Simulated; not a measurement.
With PBE in a plane-wave PAW code, KNbO3 in the trigonal phase (R3m; K on 3a, Nb on 3a, O on 9b) relaxes to a = 5.737 Å, c = 7.064 Å. K has 12 nearest neighbours from 2.78 Å (cuboctahedral). Against the elements it lies at -2.51 eV/atom, with no fitted shifts.

The Kohn–Sham gap is 2.49 eV (indirect). The screened hybrid HSE06 puts the gap at 3.81 eV. Gap from PBE with spin–orbit coupling: 2.46 eV. Electrons at the band edge weigh 0.65, 0.76, 3.1 mₑ (principal values). The hole mass is 1.4, 1.4, 2.6 mₑ (principal values).

An equation-of-state fit gives a bulk modulus of 100 GPa. The relaxed-ion elastic constants in GPa are C11 = 195, C12 = 69.6, C13 = 43.0, C14 = -34.4, C33 = 191, C44 = 23.7. Perturbation theory gives ε∞ = 5.29 (xx = yy), 4.73 (zz). Letting the ions move raises it to ε0 = 31.7 (xx = yy), 18.8 (zz). Born charges are K +1.17, Nb +7.40, O -2.86 e. Without the LO–TO term the highest mode at Γ lies at 587 cm⁻¹. Bader charges are K +0.83, Nb +2.70, O -1.18 e.

This is a known low-temperature phase of the composition, computed here at zero pressure and temperature. The cell was relaxed with PBE under the symmetry of its start; its stability against distortions is not shown here. The run is not spin-polarised. The references are the lowest solids computed at this level, not always the standard phases (solids in place of the gases). Scalar-relativistic: spin–orbit coupling is off unless named, which matters more the heavier the elements.

Potentials: the later of the program's two PAW sets.
